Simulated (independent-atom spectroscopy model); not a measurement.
X-ray reflectivity of B₄C / AlAs / Si

Calculated: specular X-ray reflectivity by Parratt recursion with Névot-Croce roughness and Henke factors; no beam divergence or background; θ is the grazing angle of incidence, not 2θ. Photon energy 10000 eV; layers from the top.

```tsv
layer	density (g/cm³)	thickness (nm)	roughness of its top (nm)
B₄C	2.23	2.4	0.19
AlAs	3.48	27.4	0.73
Si	2.33	substrate	0.34
```

(θ (°), log₁₀ R): (0.080, 0.00), (0.110, -0.01), (0.140, -0.01), (0.170, -0.02), (0.200, -0.12), (0.230, -1.08), (0.260, -1.20), (0.290, -1.53), (0.320, -2.22), (0.350, -2.01), (0.380, -2.19), (0.410, -2.84), (0.440, -2.78), (0.470, -2.68), (0.500, -3.08), (0.530, -3.65), (0.560, -3.25), (0.590, -3.29), (0.620, -3.91), (0.650, -4.01), (0.680, -3.62), (0.710, -3.82), (0.740, -4.57), (0.770, -4.12), (0.800, -3.90), (0.830, -4.21), (0.860, -4.71), (0.890, -4.19), (0.920, -4.09), (0.950, -4.45), (0.980, -4.69), (1.010, -4.28), (1.040, -4.25), (1.070, -4.60), (1.100, -4.73), (1.130, -4.40), (1.160, -4.40), (1.190, -4.74), (1.220, -4.82), (1.250, -4.54), (1.280, -4.57), (1.310, -4.90), (1.340, -4.95), (1.370, -4.70), (1.400, -4.74), (1.430, -5.07), (1.460, -5.11), (1.490, -4.87), (1.520, -4.93), (1.550, -5.25), (1.580, -5.27), (1.610, -5.05), (1.640, -5.11), (1.670, -5.44), (1.700, -5.42), (1.730, -5.21), (1.760, -5.29), (1.790, -5.61), (1.820, -5.57), (1.850, -5.37)

The reflectivity stays below one half from 0.23° on. Away from its ends the grid shows 14 minima deeper than 0.02 in log₁₀ R, and log₁₀ R is -5.4 at 1.85°. Above the critical angle this step would barely resolve the fastest fringes.
